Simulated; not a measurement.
CoMo:
```cif
data_CoMo
_chemical_formula_sum 'Co1 Mo1'
_space_group_name_H-M_alt 'P 1'
_space_group_IT_number 1
_cell_length_a 3.39336
_cell_length_b 3.39336
_cell_length_c 3.39336
_cell_angle_alpha 60.000
_cell_angle_beta 60.000
_cell_angle_gamma 60.000
loop_
_space_group_symop_operation_xyz
  'x, y, z'
loop_
_atom_site_label
_atom_site_type_symbol
_atom_site_fract_x
_atom_site_fract_y
_atom_site_fract_z
_atom_site_occupancy
Co1 Co 0.00000 0.00000 0.00000 1
Mo1 Mo 0.50000 0.50000 0.50000 1
```

Relaxed with PBEsol.

Which orbitals make up the states near the Fermi level in PBEsol in a plane-wave PAW code?

Within 0.5 eV of the Fermi level: Mo 4d 51 %, Co 3d 40 %, Co 4s 5 %. Projections are on Löwdin-orthogonalised atomic valence shells; empty p or d shells of many metals are not among them.

Tabulate the density of states.

States/eV per cell of 2 atoms, in 0.25 eV bins, energy from the Fermi level.

| E (eV) | total | Co 3d | Mo 4d | Mo 5s |
|---|---|---|---|---|
| -7.85 | 0.02 | 0.00 | 0.00 | 0.01 |
| -7.60 | 0.07 | 0.00 | 0.00 | 0.04 |
| -7.35 | 0.10 | 0.00 | 0.00 | 0.06 |
| -7.10 | 0.13 | 0.00 | 0.00 | 0.08 |
| -6.85 | 0.16 | 0.00 | 0.00 | 0.09 |
| -6.60 | 0.19 | 0.00 | 0.01 | 0.11 |
| -6.35 | 0.23 | 0.00 | 0.01 | 0.12 |
| -6.10 | 0.27 | 0.01 | 0.02 | 0.14 |
| -5.85 | 0.32 | 0.01 | 0.04 | 0.15 |
| -5.60 | 0.55 | 0.09 | 0.16 | 0.17 |
| -5.35 | 0.97 | 0.24 | 0.40 | 0.19 |
| -5.10 | 1.36 | 0.35 | 0.61 | 0.22 |
| -4.85 | 1.98 | 0.49 | 1.00 | 0.27 |
| -4.60 | 2.90 | 0.73 | 1.57 | 0.33 |
| -4.35 | 3.03 | 1.05 | 1.57 | 0.14 |
| -4.10 | 3.11 | 1.23 | 1.51 | 0.05 |
| -3.85 | 3.19 | 1.46 | 1.34 | 0.03 |
| -3.60 | 3.27 | 1.65 | 1.47 | 0.04 |
| -3.35 | 3.14 | 1.59 | 1.43 | 0.05 |
| -3.10 | 2.60 | 1.49 | 1.01 | 0.05 |
| -2.85 | 3.38 | 2.09 | 1.11 | 0.11 |
| -2.60 | 3.64 | 2.06 | 1.36 | 0.11 |
| -2.35 | 4.08 | 2.80 | 1.03 | 0.09 |
| -2.10 | 3.48 | 2.58 | 0.67 | 0.07 |
| -1.85 | 3.20 | 2.61 | 0.43 | 0.03 |
| -1.60 | 3.75 | 3.28 | 0.36 | 0.03 |
| -1.35 | 2.24 | 1.54 | 0.57 | 0.07 |
| -1.10 | 1.64 | 0.87 | 0.60 | 0.08 |
| -0.85 | 1.66 | 0.80 | 0.65 | 0.06 |
| -0.60 | 1.73 | 0.76 | 0.74 | 0.04 |
| -0.35 | 1.43 | 0.59 | 0.73 | 0.01 |
| -0.10 | 2.47 | 1.03 | 1.15 | 0.01 |
| 0.15 | 3.47 | 1.46 | 1.69 | 0.02 |
| 0.40 | 3.28 | 1.21 | 1.82 | 0.03 |
| 0.65 | 2.14 | 0.77 | 1.22 | 0.02 |
| 0.90 | 3.59 | 0.85 | 2.63 | 0.01 |
| 1.15 | 4.96 | 1.33 | 3.50 | 0.03 |
| 1.40 | 2.20 | 0.70 | 1.35 | 0.03 |
| 1.65 | 1.28 | 0.19 | 0.85 | 0.08 |
| 1.90 | 1.34 | 0.20 | 0.85 | 0.13 |
| 2.15 | 1.27 | 0.22 | 0.74 | 0.12 |
| 2.40 | 1.23 | 0.22 | 0.65 | 0.10 |
| 2.65 | 0.99 | 0.20 | 0.48 | 0.07 |
| 2.90 | 0.85 | 0.18 | 0.39 | 0.05 |
| 3.15 | 0.74 | 0.17 | 0.33 | 0.04 |
| 3.40 | 0.26 | 0.04 | 0.09 | 0.02 |
| 3.65 | 0.51 | 0.01 | 0.11 | 0.27 |
| 3.90 | 0.77 | 0.03 | 0.14 | 0.35 |
| 4.15 | 0.63 | 0.02 | 0.10 | 0.24 |
| 4.40 | 0.54 | 0.02 | 0.07 | 0.18 |
| 4.65 | 0.51 | 0.01 | 0.06 | 0.16 |

Space group Fm-3m (rock salt). The start of the workflow was typed in or built on a structure type; neither database checked (COD, Materials Project) lists it. Whether it is the stable phase at ambient conditions was not checked. The PBEsol relaxation kept the symmetry of its start. At this level the phase is mechanically unstable. The workflow began spin-polarised and lost its moments. Its formation energy is positive at this level. Scalar-relativistic: spin–orbit coupling is off unless named, which matters more the heavier the elements.

Potentials: the earlier of the program's two PAW sets. The files were generated under PBE; for other functionals the program regenerates the frozen cores, and for LDA and PBEsol the local potential too.
